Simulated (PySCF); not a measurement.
A molecule has these computed properties:

- dipole moment (r2SCAN/def2-TZVPD, PySCF; gas phase, geometry B3LYP-D3(BJ)/def2-TZVP) = 0.48 D
- orbital gap (PBE/def2-TZVPD, PySCF; gas phase, geometry B3LYP-D3(BJ)/def2-TZVP) = 5.08 eV
- orbital gap (r2SCAN/def2-TZVPD, PySCF; gas phase, geometry B3LYP-D3(BJ)/def2-TZVP) = 5.67 eV
- mean static polarisability (PBE/def2-TZVPD, PySCF; gas phase, geometry B3LYP-D3(BJ)/def2-TZVP) = 50.4 bohr³
- highest occupied level (PBE/def2-TZVPD, PySCF; gas phase, geometry B3LYP-D3(BJ)/def2-TZVP) = -6.15 eV
- dipole moment (PBE/def2-TZVPD, PySCF; gas phase, geometry B3LYP-D3(BJ)/def2-TZVP) = 0.48 D
- highest occupied level (r2SCAN/def2-TZVPD, PySCF; gas phase, geometry B3LYP-D3(BJ)/def2-TZVP) = -6.35 eV
- mean static polarisability (r2SCAN/def2-TZVPD, PySCF; gas phase, geometry B3LYP-D3(BJ)/def2-TZVP) = 49.2 bohr³

Problem. Which substance is it?
A. CH4Cd (SMILES [CH3][CdH])
B. CdCl (SMILES [Cl][Cd], multiplicity 2)
C. CdI2 (SMILES [I][Cd][I])
D. CdS (SMILES [S]=[Cd])

Solution. A, CH4Cd (SMILES [CH3][CdH]). The others differ: CdS (SMILES [S]=[Cd]) has orbital gap 0.32 eV (PBE/def2-TZVPD, PySCF; gas phase, geometry B3LYP-D3(BJ)/def2-TZVPD) and dipole moment 5.54 D (PBE/def2-TZVPD, PySCF; gas phase, geometry B3LYP-D3(BJ)/def2-TZVPD); CdCl (SMILES [Cl][Cd], multiplicity 2) has dipole moment 3.47 D (r2SCAN/def2-TZVPD, PySCF; gas phase, geometry r2SCAN-D4/def2-TZVPD) and dipole moment 3.27 D (PBE/def2-TZVPD, PySCF; gas phase, geometry r2SCAN-D4/def2-TZVPD); CdI2 (SMILES [I][Cd][I]) has dipole moment 0.00 D (PBE/def2-TZVPD, PySCF; gas phase, geometry r2SCAN-D4/def2-SVP) and dipole moment 0.00 D (r2SCAN/def2-TZVPD, PySCF; gas phase, geometry r2SCAN-D4/def2-SVP).
